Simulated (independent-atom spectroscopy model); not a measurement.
# X-ray reflectivity of Ir / SiO₂

Simulated: specular X-ray reflectivity by Parratt recursion with Névot-Croce roughness and Henke factors; no beam divergence or background; θ is the grazing angle of incidence, not 2θ. Photon energy 6930.3 eV; layers from the top.

```tsv
layer	density (g/cm³)	thickness (nm)	roughness of its top (nm)
Ir	22.05	1.74	0.47
SiO₂	2.2	substrate	0.58
```

```
θ (°)  log₁₀ R
  0.1    -0.02
 0.15    -0.04
  0.2    -0.05
 0.25    -0.10
  0.3    -0.30
 0.35    -0.42
  0.4    -0.52
 0.45    -0.62
  0.5    -0.71
 0.55    -0.79
  0.6    -0.88
 0.65    -0.96
  0.7    -1.04
 0.75    -1.12
  0.8    -1.19
 0.85    -1.27
  0.9    -1.34
 0.95    -1.42
    1    -1.49
 1.05    -1.57
  1.1    -1.65
 1.15    -1.72
  1.2    -1.80
 1.25    -1.88
  1.3    -1.95
 1.35    -2.03
  1.4    -2.11
 1.45    -2.19
  1.5    -2.28
 1.55    -2.36
  1.6    -2.45
 1.65    -2.53
  1.7    -2.62
 1.75    -2.71
  1.8    -2.80
 1.85    -2.90
  1.9    -2.99
 1.95    -3.09
    2    -3.19
 2.05    -3.29
  2.1    -3.40
 2.15    -3.50
  2.2    -3.61
 2.25    -3.72
  2.3    -3.84
 2.35    -3.96
  2.4    -4.08
 2.45    -4.20
  2.5    -4.32
 2.55    -4.45
```

The reflectivity stays below one half from 0.3° on. Away from its ends the grid shows no minima deeper than 0.02 in log₁₀ R, and log₁₀ R is -4.5 at 2.55°.
